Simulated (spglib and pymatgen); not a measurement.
```cif
data_H2CaO2
_chemical_formula_sum 'Ca1 H2 O2'
_space_group_name_H-M_alt 'P-3m1'
_space_group_IT_number 164
_space_group_name_Hall '-P 3 2"'
_cell_length_a 3.57933
_cell_length_b 3.57933
_cell_length_c 4.82144
_cell_angle_alpha 90.000
_cell_angle_beta 90.000
_cell_angle_gamma 120.000
loop_
_atom_site_label
_atom_site_type_symbol
_atom_site_symmetry_multiplicity
_atom_site_Wyckoff_symbol
_atom_site_fract_x
_atom_site_fract_y
_atom_site_fract_z
_atom_site_occupancy
Ca1 Ca 1 a 0.00000 0.00000 0.00000 1
H1 H 2 d 0.33333 0.66667 0.43915 1
O1 O 2 d 0.33333 0.66667 0.23892 1
```

Problem. Decompose the zone-centre vibrations into irreducible representations and say which are IR or Raman active.

Solution. Point group -3m, 5 atoms in the primitive cell, 15 modes. Γ = 2A1g + 2Eg + 3A2u + 3Eu. Acoustic: A2u + Eu. IR active: 2A2u + 2Eu. Raman active: 2A1g + 2Eg. Silent: none. (Labels as in phonopy's character tables, standard setting.)

Problem. State what symmetry allows for the dielectric, piezoelectric and elastic tensors.

Solution. 
| Quantity | Value |
|---|---|
| Point group | -3m |
| Centre of inversion | yes |
| Chiral (Sohncke) group | no |
| Spontaneous polarisation | forbidden |
| Dielectric tensor | 2 independent; non-zero ε11, ε22, ε33 |
| Piezoelectric tensor | all zero |
| Elastic tensor | 6 independent; non-zero C11, C12, C13, C14, C22, C23, C24, C33, C44, C55, C56, C66 |

(Cartesian frame: a along x, b in the xy plane; Voigt indices.)

Coordinates from mp-23879 of the Materials Project (computed, not measured). (spglib and pymatgen; tolerance 0.01 Å.)
